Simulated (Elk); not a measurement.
# Core levels through a slab: Ir (100), 6 layers

The slab, cut from the fcc crystal, was relaxed on PAW files and then solved with all electrons:

```xyz
6
Lattice="2.7376 0.0000 0.0000 0.0000 2.7376 0.0000 0.0000 0.0000 22.6787" Properties=species:S:1:pos:R:3 pbc="T T T"
Ir    0.6844    0.6844    6.5853
Ir    2.0532    2.0532    8.4174
Ir    0.6844    0.6844   10.3652
Ir    2.0532    2.0532   12.3135
Ir    0.6844    0.6844   14.2613
Ir    2.0532    2.0532   16.0934
```

All numbers are PBE results (scalar-relativistic) from Elk 11.2.3 (with local patches), with a Γ-centred 12×12×1 k mesh, Fermi–Dirac smearing of 0.05 eV, R·Kmax = 7, lmax = 8, sphere radii Ir 2.41 bohr, no spin polarisation. Methods: all-electron APW+lo with Dirac cores.

Spin–orbit coupling is left out of the bands (the Dirac cores keep it), which matters for the heavy atoms. The cell is 1×1, so reconstructions are forbidden. Elk's basis wasn't converged run by run.

Kohn–Sham Ir 5s levels count as depth below the Fermi level.

| atom | height (Å) | level (eV) | sphere charge (e) |
| --- | --- | --- | --- |
| Ir1 | 0.00 | 92.15 | 75.007 |
| Ir2 | 1.83 | 92.95 | 75.125 |
| Ir3 | 3.78 | 92.79 | 75.096 |

**Question.** What work function follows from the Coulomb potential in the vacuum?

**Answer.** 5.85 eV.

Timing: of two timed runs behind this (inputs of 2 to 6 atoms), the shorter took 16 s of wall time and the longer 1.7 min, on 2 threads of Arm Neoverse V1. Launch command: `OMP_NUM_THREADS=2 elk`. The hosts were shared with other jobs, which can slow a run.
